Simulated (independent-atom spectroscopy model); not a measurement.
## NdClO: neutron scattering length density

Material: NdClO, density 5.937 g/cm³ (from a cell in the Crystallography Open Database). Calculated from tabulated bound coherent scattering lengths (real part) and cross sections, with absorption scaled as 1/v; nuclear scattering only.

Wavelength 1.798 Å.

* Scattering length density: 4.21 × 10⁻⁶ Å⁻²
* Critical q: 0.0146 Å⁻¹
* Absorption coefficient: 1.53 cm⁻¹
* Incoherent coefficient: 0.265 cm⁻¹
* N × coherent cross section (no crystal structure): 0.424 cm⁻¹
* 1/e length, absorption and incoherent: 5.56 mm
* X-ray scattering length density at Cu Kα (rₑNΣf₁, Henke): 42.3 × 10⁻⁶ Å⁻²
